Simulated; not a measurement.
Input file for the program:

Input:
```yaml
crystal:
  lattice:
    - [6.0019247, 3.4624680656, 0.0]
    - [-6.0019247, 3.4624680656, 0.0]
    - [-0.0008981706, 0.0, 9.0267855835]
  atoms:
    - { symbol: Zn, position: [0.8304771837, 0.6655303704, 0.6247018512] }
    - { symbol: Zn, position: [0.1687940191, 0.8348308798, 0.8752871198] }
    - { symbol: O, position: [0.8356167292, 0.6679641912, 0.8749338364] }
    - { symbol: O, position: [0.1672234969, 0.833376802, 0.1351978992] }
    - { symbol: Zn, position: [0.8352909016, 0.6661361039, 0.1253112744] }
    - { symbol: Mg, position: [0.1658339567, 0.8320670936, 0.3749375713] }
    - { symbol: O, position: [0.8323850365, 0.6659131577, 0.3750482576] }
    - { symbol: O, position: [0.1679056603, 0.835742206, 0.6147066893] }
    - { symbol: Zn, position: [0.3344846096, 0.6654089328, 0.6250539734] }
    - { symbol: Zn, position: [0.6661361039, 0.8352909016, 0.8746887256] }
    - { symbol: O, position: [0.3326519242, 0.6690477799, 0.8749062462] }
    - { symbol: O, position: [0.6679641912, 0.8356167292, 0.1250661636] }
    - { symbol: Zn, position: [0.3311650008, 0.6660007033, 0.1248780526] }
    - { symbol: Zn, position: [0.6655303704, 0.8304771837, 0.3752981488] }
    - { symbol: O, position: [0.3320794089, 0.6634456704, 0.3751735938] }
    - { symbol: O, position: [0.6659131577, 0.8323850365, 0.6249517424] }
    - { symbol: Zn, position: [0.3339111301, 0.1687487988, 0.6251550268] }
    - { symbol: Zn, position: [0.6660007033, 0.3311650008, 0.8751219474] }
    - { symbol: O, position: [0.3324860532, 0.1649433123, 0.8854372938] }
    - { symbol: O, position: [0.6690477799, 0.3326519242, 0.1250937538] }
    - { symbol: Mg, position: [0.3342802716, 0.1668405767, 0.1249504923] }
    - { symbol: Zn, position: [0.6654089328, 0.3344846096, 0.3749460266] }
    - { symbol: O, position: [0.3318616748, 0.1675563641, 0.3645042556] }
    - { symbol: O, position: [0.6634456704, 0.3320794089, 0.6248264062] }
    - { symbol: Mg, position: [0.8320670936, 0.1658339567, 0.6250624287] }
    - { symbol: Mg, position: [0.1668405767, 0.3342802716, 0.8750495077] }
    - { symbol: O, position: [0.833376802, 0.1672234969, 0.8648021008] }
    - { symbol: O, position: [0.1649433123, 0.3324860532, 0.1145627062] }
    - { symbol: Zn, position: [0.8348308798, 0.1687940191, 0.1247128802] }
    - { symbol: Zn, position: [0.1687487988, 0.3339111301, 0.3748449732] }
    - { symbol: O, position: [0.835742206, 0.1679056603, 0.3852933107] }
    - { symbol: O, position: [0.1675563641, 0.3318616748, 0.6354957444] }
kpoints:
  mp_grid: { grid: [5, 5, 3] }
basis: { xc_grid: 2 }
hamiltonian:
  xc: pbe
  pseudopotentials: { kind: paw }
scf:
  occupations: { method: gaussian, width: 0.01 }
relax:
  f_tol: 0.01
  max_steps: 60
  cell: { stress_tol: 0.03 }
output: { eigenvalues: true }
```

Output (shortened):

```
Pseudopotential: Zn, paw, valence charge 12
Pseudopotential: O, paw, valence charge 6
Pseudopotential: Mg, paw, valence charge 10
Functional definition: PBE
Crystal: 32 atoms, lattice volume = 375.180 Å³
Basis set: ecut = 420 eV, 7309 PW (Γ), exchange–correlation on 96×96×128 points (8 copies of the dense FFT grid, shifted against one another)
Bands: 172, of which v1, the nominal top of the filled ones, is band 140 counted from 1 (139 counted from 0)
Symmetry: 2 space group operations
Space group: C2 (ITA 5), of the structure as read, at distance tolerance 7.2e-5 Å
k-points: 24 of 75 (time reversal used)
SCF iter   1: F=—  HF=-56616.807605 eV  |F-HF|=—  |Δ(HF+E_count)|=         —  Δρ=1.78e-3  dr2=8.82e-3  ethr=1.77e-3  ⟨swp⟩=6.0  Hψ=17088  notcnv=0  defer=70
preconditioner: auto → Resta (q_TF=auto, 2.598 Å⁻¹)
SCF iter   2: F=—  HF=-56616.806473 eV  |F-HF|=—  |Δ(HF+E_count)|=   1.13e-3  Δρ=6.70e-4  dr2=1.38e-3  ethr=3.15e-6  ⟨swp⟩=2.0  Hψ=8153  notcnv=0  defer=631
SCF iter   3: F=—  HF=-56616.806796 eV  |F-HF|=—  |Δ(HF+E_count)|=   3.23e-4  Δρ=4.44e-4  dr2=8.67e-4  ethr=4.95e-7  ⟨swp⟩=2.0  Hψ=6072  notcnv=0  defer=631
SCF iter   4: F=—  HF=-56616.807001 eV  |F-HF|=—  |Δ(HF+E_count)|=   2.05e-4  Δρ=1.66e-4  dr2=1.04e-4  ethr=3.09e-7  ⟨swp⟩=2.0  Hψ=6226  notcnv=0  defer=631
SCF iter   5: F=—  HF=-56616.807024 eV  |F-HF|=—  |Δ(HF+E_count)|=   2.34e-5  Δρ=8.10e-5  dr2=3.00e-5  ethr=3.72e-8  ⟨swp⟩=2.1  Hψ=6798  notcnv=0  defer=631
SCF iter   6: F=—  HF=-56616.807657 eV  |F-HF|=—  |Δ(HF+E_count)|=   6.33e-4  Δρ=4.58e-5  dr2=7.27e-6  ethr=1.07e-8  ⟨swp⟩=2.0  Hψ=6857  notcnv=0  defer=631
SCF iter   7: F=—  HF=-56616.807659 eV  |F-HF|=—  |Δ(HF+E_count)|=   2.02e-6  Δρ=2.05e-5  dr2=1.24e-6  ethr=2.60e-9  ⟨swp⟩=2.0  Hψ=6857  notcnv=0  defer=631
SCF iter   8: F=—  HF=-56616.807660 eV  |F-HF|=—  |Δ(HF+E_count)|=   6.33e-7  Δρ=1.17e-5  dr2=4.07e-7  ethr=4.44e-10  ⟨swp⟩=2.0  Hψ=6857  notcnv=0  defer=631
SCF iter   9: F=-56616.807660 eV  HF=-56616.807660 eV  |F-HF|=1.59e-8  |Δ(HF+E_count)|=   1.38e-8  Δρ=3.37e-6  dr2=3.50e-8  ethr=3.57e-11  ⟨swp⟩=9.7  Hψ=21296  notcnv=0
SCF 1 converged in 9 iterations: F = -56616.807660 eV  dr2 = 3.50e-8
relax step   1: F+E_penalty+E_count = -56616.80765977 eV  Δ(F+E_penalty+E_count) = +0.000e0 eV  max|allowed force component| = 1.671e-3 eV/Å  Δτ_max = 0.0000 Å  P = +0.002 GPa  Ω = 375.180 Å³  (9 SCF iters, dr2 threshold 1.00e-7 eV, accepted)
Crystal: 32 atoms, lattice volume = 375.180 Å³
iter 1 solved again at ethr=3.76e-8 eV; its pass at ethr=3.10e-3 eV (dr2=1.05e-4 eV) is discarded
SCF iter   1: F=—  HF=-56616.807047 eV  |F-HF|=—  |Δ(HF+E_count)|=         —  Δρ=1.14e-5  dr2=2.06e-7  ethr=3.76e-8  ⟨swp⟩=4.9  Hψ=29957  notcnv=0
preconditioner: auto → Resta (q_TF=auto, 2.598 Å⁻¹)
SCF iter   2: F=—  HF=-56616.807660 eV  |F-HF|=—  |Δ(HF+E_count)|=   6.13e-4  Δρ=6.83e-6  dr2=9.37e-8  ethr=7.37e-11  ⟨swp⟩=3.0  Hψ=10781  notcnv=0
SCF iter   3: F=—  HF=-56616.807660 eV  |F-HF|=—  |Δ(HF+E_count)|=   6.13e-9  Δρ=3.93e-6  dr2=3.01e-8  ethr=3.35e-11  ⟨swp⟩=2.0  Hψ=6831  notcnv=0
SCF iter   4: F=—  HF=-56616.807660 eV  |F-HF|=—  |Δ(HF+E_count)|=   2.22e-8  Δρ=2.09e-6  dr2=1.06e-8  ethr=1.07e-11  ⟨swp⟩=2.5  Hψ=7407  notcnv=0
SCF iter   5: F=—  HF=-56616.807660 eV  |F-HF|=—  |Δ(HF+E_count)|=   8.16e-9  Δρ=8.46e-7  dr2=2.35e-9  ethr=3.77e-12  ⟨swp⟩=2.0  Hψ=6720  notcnv=0
SCF iter   6: F=—  HF=-56616.807660 eV  |F-HF|=—  |Δ(HF+E_count)|=  2.47e-10  Δρ=4.08e-7  dr2=3.28e-10  ethr=1.00e-12  ⟨swp⟩=2.0  Hψ=6749  notcnv=0
SCF iter   7: F=—  HF=-56616.807660 eV  |F-HF|=—  |Δ(HF+E_count)|=  2.26e-10  Δρ=2.68e-7  dr2=1.38e-10  ethr=1.00e-12  ⟨swp⟩=4.8  Hψ=14687  notcnv=0
SCF iter   8: F=-56616.807660 eV  HF=-56616.807660 eV  |F-HF|=3.64e-11  |Δ(HF+E_count)|=    0.00e0  Δρ=1.52e-7  dr2=4.04e-11  ethr=1.00e-12  ⟨swp⟩=4.0  Hψ=13472  notcnv=0
SCF 2 converged in 8 iterations: F = -56616.807660 eV  dr2 = 4.04e-11
relax step   2: F+E_penalty+E_count = -56616.80765978 eV  Δ(F+E_penalty+E_count) = -1.550e-8 eV  max|allowed force component| = 1.672e-3 eV/Å  Δτ_max = 0.0000 Å  P = +0.002 GPa  Ω = 375.180 Å³  stress off target by 9.48e-3 GPa  SCF on the basis re-selected at …
basis re-selected at this cell: Δ(F+E_penalty+E_count) = -1.550e-8 eV, ΔP =  0.000 GPa vs the last step
the relaxation is at rest under the 2 symmetry operations that the run kept from its start: a minimum is not shown …
SCF converged after 8 iterations
Free energy (F): -56616.807660 eV
Harris-Foulkes:  -56616.807660 eV  (|F-HF|=3.64e-11)
Internal energy: -56616.807660 eV  (E = F + TS)
E sigma→0 (E₀):  -56616.807660 eV
Fermi energy:    7.605268 eV
--- Per-component energies (eV) ---
  E_band       = -903.950610
  E_kinetic    = 4679.995667
  E_local      = -31242.474211  (includes V_loc(G=0)·N_el)
  E_nonlocal   = 8589.318311
  E_hartree    = 12441.740813
  E_xc         = -2934.692397
  E_vxc        = -2270.622399  (∫ρ·V_xc dr)
  E_paw        = -25691.741563  (= ΣΔE_a)
  E_vpaw       = -5543.685110  (= ΣTr[D̂ρ^β])
  E_aug_tail   = 0.035162  (compensation charges beyond the density's cutoff)
  E_ewald      = -22458.989443
  E_smearing   =  0.000000  (= −TS)
  E_closure    = 0.000000  (closes the sum)
  Σ components = -56616.807660   (vs F -56616.807660, Δ=0.00e0)
  [band-id]    e_kinetic+e_local+e_nonlocal+2·e_hartree+e_vxc+e_vpaw+e_augmentation_tail = -903.950954   (vs E_band -903.950610, Δ=-3.44e-4)
--- Forces (eV/Å), atoms counted from 1 ---
  atom   1  Zn     0.00034271     0.00060473    -0.00029005
  atom   2  Zn     0.00007936    -0.00037475    -0.00084340
  atom   3  O     -0.00002942     0.00035784     0.00035984
  atom   4  O     -0.00006682     0.00014741     0.00070661
  atom   5  Zn    -0.00040869    -0.00070975     0.00006420
  atom   6  Mg     0.00005920    -0.00002574     0.00167244
  atom   7  O      0.00006848     0.00041888    -0.00064699
  atom   8  O     -0.00021453    -0.00001687     0.00081942
  atom   9  Zn    -0.00035800    -0.00017989    -0.00063161
  atom  10  Zn     0.00040869    -0.00070975    -0.00006420
  atom  11  O     -0.00036553     0.00006939     0.00059805
  atom  12  O      0.00002942     0.00035784    -0.00035984
  atom  13  Zn     0.00051984     0.00015170     0.00049633
  atom  14  Zn    -0.00034271     0.00060473     0.00029005
  atom  15  O     -0.00023540    -0.00000828    -0.00074516
  atom  16  O     -0.00006848     0.00041888     0.00064699
  atom  17  Zn     0.00007968    -0.00071448    -0.00053353
  atom  18  Zn    -0.00051984     0.00015170    -0.00049633
  atom  19  O      0.00010634    -0.00031807     0.00108982
  atom  20  O      0.00036553     0.00006939    -0.00059805
  atom  21  Mg    -0.00010546     0.00066853     0.00092744
  atom  22  Zn     0.00035800    -0.00017989     0.00063161
  atom  23  O     -0.00019719    -0.00007083    -0.00085591
  atom  24  O      0.00023540    -0.00000828     0.00074516
  atom  25  Mg    -0.00005920    -0.00002574    -0.00167244
  atom  26  Mg     0.00010546     0.00066853    -0.00092744
  atom  27  O      0.00006682     0.00014741    -0.00070661
  atom  28  O     -0.00010634    -0.00031807    -0.00108982
  atom  29  Zn    -0.00007936    -0.00037475     0.00084340
  atom  30  Zn    -0.00007968    -0.00071448     0.00053353
  atom  31  O      0.00021453    -0.00001687    -0.00081942
  atom  32  O      0.00019719    -0.00007083     0.00085591
  max |Σ_I F_I| component: 3.42e-7 eV/Å
--- Stress (GPa, compression-positive) ---
       -0.001041       0.000000       0.000489
        0.000000      -0.001131       0.000000
        0.000489       0.000000       0.009456
  P = ⅓ Tr σ = 0.0024 GPa (0.024 kbar)
--- Band table (eV; the first three rows and the last of 24) ---
  k-point 0: bands = ["-65.9742", "-65.9741", "-65.9720", "-65.9708", "-32.7469", "-32.7417", "-32.7405", "-32.7400", "-32.7375", "-32.7366", "-32.7362", "-32.7356", "-32.7345", "-32.7295", "-32.7256", "-32.7174", "-10.7057", "-10.1574", "-10.1497", …
  k-point 1: bands = ["-65.9742", "-65.9741", "-65.9720", "-65.9708", "-32.7469", "-32.7417", "-32.7405", "-32.7400", "-32.7375", "-32.7367", "-32.7362", "-32.7356", "-32.7345", "-32.7295", "-32.7256", "-32.7174", "-10.6309", "-10.4266", "-10.0135", …
  k-point 2: bands = ["-65.9742", "-65.9741", "-65.9720", "-65.9708", "-32.7469", "-32.7417", "-32.7405", "-32.7400", "-32.7375", "-32.7366", "-32.7362", "-32.7356", "-32.7345", "-32.7295", "-32.7256", "-32.7174", "-10.6559", "-10.1504", "-10.1245", …
  k-point 23: bands = ["-65.9742", "-65.9741", "-65.9720", "-65.9708", "-32.7469", "-32.7417", "-32.7405", "-32.7400", "-32.7375", "-32.7366", "-32.7362", "-32.7357", "-32.7345", "-32.7295", "-32.7256", "-32.7174", "-10.4511", "-10.3025", "-10.2359", …
--- Relaxed structure (1 steps of the walk, 1 accepted, 1 SCFs on fresh bases) ---
  F+E_penalty+E_count = -56616.80765978 eV   max|allowed force component| = 1.672e-3 eV/Å   (the final SCF, on the basis selected at the relaxed cell)
  cell:  # Å, volume = 375.1798 Å³
    - [6.0019247, 3.4624680656, 0.0]
    - [-6.0019247, 3.4624680656, 0.0]
    - [-0.0008981706, 0.0, 9.0267855835]
  atoms:
    - { symbol: Zn, position: [0.8304771837000001, 0.6655303704000001, 0.6247018512] }
    - { symbol: Zn, position: [0.1687940191000001, 0.8348308798000003, 0.8752871198] }
    - { symbol: O, position: [0.8356167291999999, 0.6679641912000001, 0.8749338364] }
    - { symbol: O, position: [0.16722349690000013, 0.8333768020000002, 0.1351978992] }
    - { symbol: Zn, position: [0.8352909016000001, 0.6661361039000002, 0.1253112744] }
    - { symbol: Mg, position: [0.1658339567, 0.8320670936000001, 0.3749375713] }
    - { symbol: O, position: [0.8323850365, 0.6659131577000003, 0.3750482576] }
    - { symbol: O, position: [0.16790566030000004, 0.8357422060000002, 0.6147066893] }
    - { symbol: Zn, position: [0.3344846096, 0.6654089328, 0.6250539734] }
    - { symbol: Zn, position: [0.6661361039000002, 0.8352909016000001, 0.8746887256] }
    - { symbol: O, position: [0.3326519242, 0.6690477799000001, 0.8749062462] }
    - { symbol: O, position: [0.6679641912, 0.8356167292, 0.1250661636] }
    - { symbol: Zn, position: [0.33116500080000005, 0.6660007033000002, 0.1248780526] }
    - { symbol: Zn, position: [0.6655303704000001, 0.8304771837000001, 0.3752981488] }
    - { symbol: O, position: [0.3320794089000001, 0.6634456704000001, 0.3751735938] }
    - { symbol: O, position: [0.6659131577000001, 0.8323850365000001, 0.6249517424] }
    - { symbol: Zn, position: [0.3339111301, 0.16874879879999996, 0.6251550268] }
    - { symbol: Zn, position: [0.6660007033000003, 0.3311650008, 0.8751219474] }
    - { symbol: O, position: [0.3324860532000001, 0.16494331230000003, 0.8854372938] }
    - { symbol: O, position: [0.6690477799, 0.33265192419999995, 0.1250937538] }
    - { symbol: Mg, position: [0.3342802716000001, 0.16684057670000002, 0.12495049230000001] }
    - { symbol: Zn, position: [0.6654089328000001, 0.3344846096, 0.3749460266] }
    - { symbol: O, position: [0.3318616748, 0.16755636410000002, 0.3645042556] }
    - { symbol: O, position: [0.6634456704000001, 0.33207940890000015, 0.6248264062] }
    - { symbol: Mg, position: [0.8320670936000001, 0.16583395670000003, 0.6250624287] }
    - { symbol: Mg, position: [0.16684057670000008, 0.33428027160000007, 0.8750495077] }
    - { symbol: O, position: [0.8333768020000002, 0.1672234969000001, 0.8648021008] }
    - { symbol: O, position: [0.16494331230000006, 0.3324860532, 0.1145627062] }
    - { symbol: Zn, position: [0.8348308798000001, 0.16879401910000008, 0.12471288019999999] }
    - { symbol: Zn, position: [0.16874879879999996, 0.33391113010000006, 0.3748449732] }
    - { symbol: O, position: [0.8357422060000002, 0.1679056603, 0.3852933107] }
    - { symbol: O, position: [0.1675563641, 0.33186167480000006, 0.6354957444] }
```

Cost: roughly 8 core-minutes on shared cores.

The start of the workflow was typed in or built on a structure type; neither database checked (COD, Materials Project) lists it. Its standing as an ambient phase is unchecked. The PBE relaxation kept the symmetry of its start; its stability against distortions is not shown here.

Potentials: the later of the program's two PAW sets.

The program is a plane-wave DFT code.
